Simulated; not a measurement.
Crystals of one structure type (wurtzite) and one family of elements, relaxed and computed with PBE in a plane-wave PAW code.

```
crystal  V (Å³/atom)  highest Γ mode, no LO–TO term (cm⁻¹)
-------  -----------  ------------------------------------
ZnO            12.33                                   508
ZnS            20.18                                     ?
CdS            26.04                                   280
CdSe           29.75                                   173
```

Question: Fit a straight line to ln ω against ln V and predict the withheld value.

Answer: Least squares on the 3 shown rows: ln ω = -1.08 × ln V + (8.972), with a scatter of 14 %. For ZnS this gives 307. The run itself gave 321, within the scatter.

All cells were relaxed under the symmetry of their starts (and spin orders); stability against distortions was not tested throughout. Scalar-relativistic: spin–orbit coupling is off unless named, which matters more the heavier the elements.

Potentials: the later of the program's two PAW sets.
